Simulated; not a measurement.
GeSe (zinc blende, F-43m) at seven volumes, HSE06 in a plane-wave PAW code, scaled uniformly. One row is withheld.

```tsv
V (Å³/atom)	P (GPa)
28.691	4.37
29.636	2.70
30.582	1.24
31.528	-0.03
32.474	-1.14
33.420	?
34.366	-2.93
```

Q: Fit the shown pressures and predict the withheld one.

A: P = (3/2)B₀(x^(7/2) − x^(5/2))[1 + (3/4)(B′ − 4)(x − 1)] with x = (V₀/V)^(2/3). Least squares on the six rows gives V₀ = 31.504 Å³/atom, B₀ = 39.5 GPa, B′ = 3.62. At V = 33.420, x = 0.9614 and P = -2.10 GPa. The run itself gave -2.10 GPa.

The cell is a constructed one: a structure type filled with these elements; neither database checked (COD, Materials Project) lists it. It is not the phase usual at ambient conditions (space group No. 62). The HSE06 relaxation kept the symmetry of its start; its stability against distortions is not shown here.

Potentials: the later of the program's two PAW sets.
